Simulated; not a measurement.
Formation energies at 0 K from PBE in a plane-wave PAW code, against the elements in the same set-up, with no fitted corrections:

```csv
phase,ΔH_f (eV/atom)
"TaRu, L1₀ or tetragonal B2",-0.309
"Ta3Ru, Fm-3m (Ta on 8c, Ta on 4b, Ru on 4a)",-0.212
"TaRu3, Cu3Au type",-0.190
```

### Question
Is TaRu3, Cu3Au type stable against these phases and the elements?

### Answer
The lowest competing mixture is 0.50 TaRu + 0.50 Ru (fractions of atoms) at -0.154 eV/atom, so it lies 36 meV/atom below it and is stable within this set. The full set behind this holds at least three quarters of the ordered compounds of these elements in the selection from the Crystallography Open Database that was checked; others could change the result.

Standing as an ambient phase not checked: TaRu3, Cu3Au type; TaRu, L1₀ or tetragonal B2; Ta3Ru, Fm-3m (Ta on 8c, Ta on 4b, Ru on 4a). Perhaps ordered models of mixed-site phases: Ta3Ru, Fm-3m (Ta on 8c, Ta on 4b, Ru on 4a). All cells were relaxed under the symmetry of their starts (and spin orders); stability against distortions was not tested throughout. Rows with no word on spin ran without spin polarisation. Scalar-relativistic: spin–orbit coupling is off unless named, which matters more the heavier the elements.

Potentials: the later of the program's two PAW sets.

Formation energies count from the lowest solids of the elements computed at the same level, not from gases.
